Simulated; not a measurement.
With DFT-HSE06 with PAW potentials, GaN in the rock salt structure (Fm-3m) relaxes to a = 4.209 Å. N has 6 nearest neighbours from 2.10 Å (octahedral); Ga has 6 nearest neighbours from 2.10 Å (octahedral).

It is gapped at this level: 1.94 eV (indirect). The valence maximum lies on the K–Γ line, 53 % of the way from K and the conduction minimum at X (3 equivalent valleys).

The bulk modulus is 250 GPa. Bader charges are N -1.78, Ga +1.78 e.

This is a known high-pressure phase of the composition, computed here at zero pressure and temperature. Symmetry was held in the HSE06 relaxation; its stability against distortions is not shown here. The hybrid was solved on a coarse mesh, the path and, where they were found, the r²SCAN edge points; its band edges are the extreme levels among these. Scalar-relativistic: spin–orbit coupling is off unless named, which matters more the heavier the elements.

Potentials: the later of the program's two PAW sets.
